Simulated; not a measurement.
**AlP (zinc blende): energy against volume**

AlP (zinc blende)

```xyz
2
Lattice="0.0000 2.7392 2.7392 2.7392 0.0000 2.7392 2.7392 2.7392 0.0000" Properties=species:S:1:pos:R:3 pbc="T T T"
P      1.3696     1.3696     1.3696
Al     0.0000     0.0000     0.0000
```

E(V) scan at fixed shape, V₀ the volume above. Symmetry pins the atoms to their sites.

The numbers are results of r2SCAN (plane waves to 500 eV, PAW, scalar-relativistic), not measurements. k mesh 10×10×10 (Γ-centred), Fermi-Dirac smearing 0.05 eV. The energy includes the smearing's −TS. Stress and pressure are positive under compression. AlP was relaxed with its symmetry unable to fall. The PAW data are the program's earlier set. The zero of ΔE is the relaxed starting cell.

```json
[
 {"V/V₀": "0.940", "ΔE (kJ/mol of atoms)": "2.24", "P (GPa)": "6.34"},
 {"V/V₀": "0.955", "ΔE (kJ/mol of atoms)": "1.23", "P (GPa)": "4.57"},
 {"V/V₀": "0.970", "ΔE (kJ/mol of atoms)": "0.53", "P (GPa)": "2.93"},
 {"V/V₀": "0.985", "ΔE (kJ/mol of atoms)": "0.13", "P (GPa)": "1.41"},
 {"V/V₀": "1.000", "ΔE (kJ/mol of atoms)": "0.00", "P (GPa)": "0.00"},
 {"V/V₀": "1.015", "ΔE (kJ/mol of atoms)": "0.12", "P (GPa)": "-1.31"},
 {"V/V₀": "1.030", "ΔE (kJ/mol of atoms)": "0.48", "P (GPa)": "-2.52"},
 {"V/V₀": "1.045", "ΔE (kJ/mol of atoms)": "1.05", "P (GPa)": "-3.64"},
 {"V/V₀": "1.060", "ΔE (kJ/mol of atoms)": "1.83", "P (GPa)": "-4.68"}
]
```

Derived quantities:

| Item | Result |
|---|---|
| Pressure at the smallest volume | 6.34 GPa |
| Energy cost of the largest compression | 23.2 meV/atom |
| Energy cost of the largest expansion | 18.9 meV/atom |
| Bulk modulus B₀ (third-order Birch-Murnaghan fit) | 90.4 GPa |
| Pressure derivative B₀′ (fit) | 4.1 |
| Equilibrium volume of the fit | 20.55 Å³/atom |
| Pressure for 5 % compression (fit) | 5.1 GPa |

(Under strain, the slope of the energy per volume gives the stress and its curvature an elastic modulus.)
